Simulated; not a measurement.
RbAu:
```
CELL_PARAMETERS angstrom
      4.09622     0.00000     0.00000
      0.00000     4.09622     0.00000
      0.00000     0.00000     4.09622
ATOMIC_POSITIONS crystal
  Rb 0.50000 0.50000 0.50000
  Au 0.00000 0.00000 0.00000
```

Relaxed with r²SCAN. Special points in fractions of this cell's reciprocal vectors: Γ (0.000, 0.000, 0.000); X (0.000, 0.500, 0.000); M (0.500, 0.500, 0.000); R (0.500, 0.500, 0.500).

Question: List the band energies nearest the valence-band maximum at these points for r²SCAN in a plane-wave PAW code.

Answer: In eV from the valence-band maximum; about four levels below and three above (degenerate sets whole), none deeper than 8.9 eV; points with the same levels are listed once.

```csv
k,below,above
Γ,-3.17 -3.17 -2.67 -2.67 -2.67,5.05 5.05 6.72 6.72 6.72
X,-2.73 -2.73 -2.63 -1.62,0.53 5.00 5.28 5.28
M,-2.85 -2.85 -2.41 -1.34,2.87 2.87 5.07
R,-2.84 -2.84 -2.84 -2.40 -2.40 0.00,1.91 1.91 1.91
```

Space group Pm-3m (CsCl type). The workflow started from a Materials Project entry (that database holds measured and hypothetical structures alike); the Crystallography Open Database files this formula in space group No. 221, but the cells were not matched. Its standing as an ambient phase is unchecked. Symmetry was held in the r²SCAN relaxation; whether a distortion lowers the energy is not shown. Scalar-relativistic: spin–orbit coupling is off unless named, which matters more the heavier the elements.

Potentials: the later of the program's two PAW sets.
